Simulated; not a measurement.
## SrGaSnH: H removal

Theory: DFT PBE, scalar-relativistic, plane waves, PAW.

Plane waves to 420 eV, a k mesh through Γ of 12×12×6 on the computed 4-atom cell and Gaussian smearing (0.02 eV); no spin polarisation for the host; each changed cell takes a mesh and smearing chosen by its own gap and starts from the host's moments or customary ones, or runs without spin. Cells and atoms are relaxed to the nearest stationary point that keeps the symmetry of their start (forces under 0.02 to 0.04 eV/Å, stress under 0.1 to 0.2 GPa); energies are at zero smearing, without zero-point or thermal terms.

Relaxed SrGaSnH (gap on the mesh 0.40 eV):

```
CELL_PARAMETERS angstrom
4.48290 0.00000 0.00000
-2.24145 3.88231 0.00000
0.00000 0.00000 5.19120
ATOMIC_POSITIONS crystal
Sr 0.00000 0.00000 0.00000
Ga 0.66667 0.33333 0.60060
Sn 0.33333 0.66667 0.45210
H 0.66667 0.33333 0.93660
```

Cases, by atom numbers of the cell above (or of that cell doubled along its shortest vector, each atom followed by its copy): (1) atom 4 removed; (2) atom 7 removed in the doubled cell.

The table gives for each case the energy to move one H into half an H2 molecule and the change of the cell.

```json
{"case": "1", "formula": "SrGaSn", "energy per H (eV)": "0.28", "ΔV (%)": "-2.0", "principal strains (%)": "+1.8 +1.8 -5.5", "space group": "P3m1", "gap (eV)": "0"}
{"case": "2", "formula": "Sr2Ga2Sn2H", "energy per H (eV)": "0.35", "ΔV (%)": "-1.2", "principal strains (%)": "+1.1 +0.9 -3.2", "space group": "Pm", "gap (eV)": "0"}
```

Step by step, from the lower of at most two arrangements at each filling: 1.00 → 0.50 costs 0.35 eV per H; 0.50 → 0.00 costs 0.22 eV per H. Where a step costs less than the one before it, this arrangement lies above the line between its neighbours; others weren't tried.

Emptied cells are the nearest stationary points that keep their symmetry and need not be the stable phases of those compositions.

Cost: 3 runs of about 4.8 core-minutes in all, on Intel Xeon Platinum 8581C (Emerald Rapids) (shared hosts).